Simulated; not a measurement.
An input:

Input:
```yaml
crystal:
  lattice:
    - [3.0766873443, 0.0, 0.0]
    - [-1.5383436722, 2.6644893997, 0.0]
    - [0.0, 0.0, 7.9291]
  atoms:
    - { symbol: Zr, position: [0.3333333333, 0.6666666667, 0.6994] }
    - { symbol: Zr, position: [0.3333333333, 0.6666666667, 0.3006] }
    - { symbol: Ge, position: [0.0, 0.0, 0.0] }
    - { symbol: B, position: [0.0, 0.0, 0.5] }
    - { symbol: B, position: [0.6666666667, 0.3333333333, 0.5] }
kpoints:
  mp_grid: { grid: [9, 9, 3] }
hamiltonian:
  xc: r2scan
  pseudopotentials: { paw: { folder: ./paw }, kind: paw }
scf:
  occupations: { method: gaussian, width: 0.05 }
relax:
  f_tol: 0.02
  max_steps: 150
  cell: {}
output: { eigenvalues: true }
```

**Question.** How many symmetry operations and irreducible k-points will the run report?

**Answer.** 12 operations, 24 of 243 k-points.

**Question.** With a cutoff of 500 eV, how many plane waves at Γ?

**Answer.** 1685.

It took about 50 core-seconds (a rough figure) on shared server cores.

Space group P-6m2. The start of the workflow was typed in or built on a structure type; neither database checked (COD, Materials Project) lists it. Its standing as an ambient phase is unchecked. Symmetry was held in the r²SCAN relaxation; whether a distortion lowers the energy is not shown. The run is not spin-polarised.

Potentials: the earlier of the program's two PAW sets. The files were generated under PBE; for other functionals the program regenerates the frozen cores, and for LDA and PBEsol the local potential too.

The program is a plane-wave DFT code.
